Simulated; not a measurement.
Ga:
```
Ga
1.0
    1.37113    -3.94189     0.00000
    1.37113     3.94189     0.00000
    0.00000     0.00000     3.36642
Ga
2
Cartesian
  1.37113  -2.88603   2.52482
  1.37113   2.88603   0.84161
```

Relaxed with r²SCAN.

Decompose the optical modes at the zone centre into irreducible representations, and say which are infrared and Raman allowed.

Point group mmm: Γ_opt = Ag + B1g + B3g. Infrared: none. Raman: Ag, B1g, B3g.

Assign frequencies (DFPT, r²SCAN in a plane-wave PAW code).

B1g 51, B3g 117, Ag 189 cm⁻¹.

Subscripts of B labels follow the axes of the standard setting.

Space group Cmcm. The workflow started from an entry of the Crystallography Open Database (COD, 248 K), which files this formula under 4 space groups. It is not the phase usual at ambient conditions (space group No. 64). Symmetry was held in the r²SCAN relaxation; of distortions, only those at the zone centre were tested. As this level gives no gap, phonon frequencies hold no LO–TO term and depend on the k-mesh and smearing (Fermi–Dirac, 0.1 eV here).

Potentials: the earlier of the program's two PAW sets.
